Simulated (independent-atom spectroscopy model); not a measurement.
## Microprobe k-ratios of Cs₃ZnH₅

Material: Cs₃ZnH₅, density 3.751 g/cm³ (from a DFT-relaxed cell). Simulated microprobe data: single-scattering Monte Carlo (8000 tracks, Dirac elastic cross sections, Joy-Luo stopping), k-ratios against notional pure-element standards, absorption on the way out, no fluorescence or Coster-Kronig feeding. H to Be give no line.

Input settings:

```yaml
task: "epma"
elements: ["Cs", "Zn", "H"]
counts: [3, 1, 5]
density: 3.751   # g/cm^3
beam_energy: 20.0   # keV
take_off_angle: 40   # deg
```

Beam 20 keV at normal incidence, take-off angle 40°.

| line | mass share (%) | k-ratio | k / mass fraction | escaping fraction | mean depth (nm) |
| --- | --- | --- | --- | --- | --- |
| Cs Lα | 85.0 | 0.817 | 0.96 | 0.88 | 670 |
| Zn Kα | 13.9 | 0.146 | 1.05 | 0.93 | 550 |

Run: 0.95 s of CPU time on 1 thread of Intel(R) Xeon(R) Processor @ 2.60GHz (shared host), peak memory 0.87 GiB. The time includes the standards where they had not yet been cached.
